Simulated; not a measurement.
Consider the following.

Mg3SnO:
```cif
data_Mg3OSn
_chemical_formula_sum 'Sn1 O1 Mg3'
_space_group_name_H-M_alt 'Pm-3m'
_space_group_IT_number 221
_space_group_name_Hall '-P 4 2 3'
_cell_length_a 4.39159
_cell_length_b 4.39159
_cell_length_c 4.39159
_cell_angle_alpha 90.000
_cell_angle_beta 90.000
_cell_angle_gamma 90.000
loop_
_atom_site_label
_atom_site_type_symbol
_atom_site_symmetry_multiplicity
_atom_site_Wyckoff_symbol
_atom_site_fract_x
_atom_site_fract_y
_atom_site_fract_z
_atom_site_occupancy
Sn1 Sn 1 a 0.00000 0.00000 0.00000 1
O1 O 1 b 0.50000 0.50000 0.50000 1
Mg1 Mg 3 c 0.00000 0.50000 0.50000 1
```

This is the PBE-relaxed structure.

Problem. All from PBE (plane waves, PAW), unless another level is named. Estimate the electronic character.

Solution. metallic (no gap).

Problem. And the density of states at the Fermi level?

Solution. 0.10 states/eV per atom (mean over ±0.08 eV).

Problem. Give the formation energy from the elements (no fitted shifts).

Solution. -99 kJ/mol-atom.

Problem. And the gap with spin–orbit coupling?

Solution. none (metallic).

The start of the workflow was typed in or built on a structure type; neither database checked (COD, Materials Project) lists it. Whether it is the stable phase at ambient conditions was not checked. Symmetry was held in the PBE relaxation; whether a distortion lowers the energy is not shown. The references are the lowest solids computed at this level, not always the standard phases (solids in place of the gases). Spin–orbit coupling is left out wherever it is not named.

Potentials: the earlier of the program's two PAW sets.
